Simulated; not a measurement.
## Trial structures of LaTeCl

LaTeCl was placed in 6 structures, taken from a database of computed structures, borrowed from other compounds or built from prototypes, and relaxed with PBEsol and then r2SCAN+rVV10 in a PAW code, symmetry kept. Energies are static, from a final single point; gaps are the least over its mesh and special points. Computed values for non-magnetic cells; some structures come from databases, others from prototypes and may be hypothetical.

```
                         start   ends in  volume (Å³/atom)  energy, r2SCAN+rVV10 (meV/atom)  gap, r2SCAN+rVV10 (eV)     shaken (PBEsol)
           AlClO type (No. 59)      Pmmn             37.18                              174                    2.24        falls 62 meV
          NaSnP type (No. 186)    P6_3mc             35.29                              249                    2.60       falls 133 meV
database cell P4/nmm (6 atoms)    P4/nmm             28.36                                3                    0.90  returns (12 atoms)
 database cell Pnma (12 atoms)      Pnma             28.24                                0                    1.18  returns (12 atoms)
         NaBeAs type (No. 194)  P6_3/mmc             28.46                              916                   metal       falls 625 meV
            YOF type (No. 166)      R-3m             33.17                              180                    2.51        falls 60 meV
```
Energies count from the lowest cell; the last column tells what a randomly displaced small cell does when relaxed without symmetry, which tests only the distortions that fit it.

The two lowest cells, from database cell Pnma (12 atoms) and database cell P4/nmm (6 atoms), differ by 3 meV an atom, too little for a functional to decide. Other structures, not tried here, could lie lower.

The falls are PBEsol's, in meV an atom on the shaken cell's own mesh; a cell that falls isn't a minimum, and its place in the table may change once it distorts.

The cells in order of energy (the first three):
- database cell Pnma (12 atoms): Pnma, 28.24 Å³ an atom. La is surrounded by 4 Cl at 3.00–3.08 Å and 5 Te at 3.31–3.35 Å; Te is surrounded by 5 La at 3.31–3.35 Å; Cl is surrounded by 4 La at 3.00–3.08 Å.
- database cell P4/nmm (6 atoms): P4/nmm, 28.36 Å³ an atom. La is surrounded by 4 Cl at 3.02 Å and 5 Te at 3.29–3.36 Å; Te is surrounded by 5 La at 3.29–3.36 Å; Cl is surrounded by 4 La at 3.02 Å.
- AlClO type (No. 59): Pmmn, 37.18 Å³ an atom. La is surrounded by 2 Cl at 2.82 Å and 4 Te at 3.18–3.24 Å; Te is surrounded by 4 La at 3.18–3.24 Å; Cl is surrounded by 2 La at 2.82 Å.

The lowest symmetric cell:
```yaml
crystal:
  lattice:
    - [7.96370, 0.00000, 0.00000]
    - [0.00000, 4.52238, 0.00000]
    - [0.00000, 0.00000, 9.40914]
  atoms:
    - { symbol: La, position: [0.23784, 0.25000, 0.63113] }
    - { symbol: La, position: [0.73784, 0.25000, 0.86887] }
    - { symbol: La, position: [0.76216, 0.75000, 0.36887] }
    - { symbol: La, position: [0.26216, 0.75000, 0.13113] }
    - { symbol: Te, position: [0.46206, 0.25000, 0.33117] }
    - { symbol: Te, position: [0.96206, 0.25000, 0.16883] }
    - { symbol: Te, position: [0.53794, 0.75000, 0.66883] }
    - { symbol: Te, position: [0.03794, 0.75000, 0.83117] }
    - { symbol: Cl, position: [0.86497, 0.25000, 0.55965] }
    - { symbol: Cl, position: [0.36497, 0.25000, 0.94035] }
    - { symbol: Cl, position: [0.13503, 0.75000, 0.44035] }
    - { symbol: Cl, position: [0.63503, 0.75000, 0.05965] }
```

Spin-orbit coupling is left out, which matters wherever the heavy atoms make up the band edges.

Wall time of the runs with 6 to 12 atoms in the input: r2SCAN+rVV10 single point (6 runs), 15 to 68 s each on 2 threads, plus one NVIDIA H100 GPU for one of the runs; PBEsol relaxation (12 runs), 16 s to 3.8 min each on 2 threads, plus one NVIDIA H100 GPU for 7 of the runs; r2SCAN+rVV10 relaxation (6 runs), 68 s to 2.4 min each on 2 threads, plus one NVIDIA H100 GPU for one of the runs. They ran on 2 threads of AMD EPYC 7R13 (Zen 3), plus one NVIDIA H100 GPU for 9 of the runs. Launch command of the longest: `dft run input.yaml --threads 2 --pin off --max-ram 20275MiB --backend cpu --events-out ev --progress --plain --runs-dir out`. The times give a sense of scale, and aren't a controlled comparison. The hosts were shared with other jobs. The program was a development build.
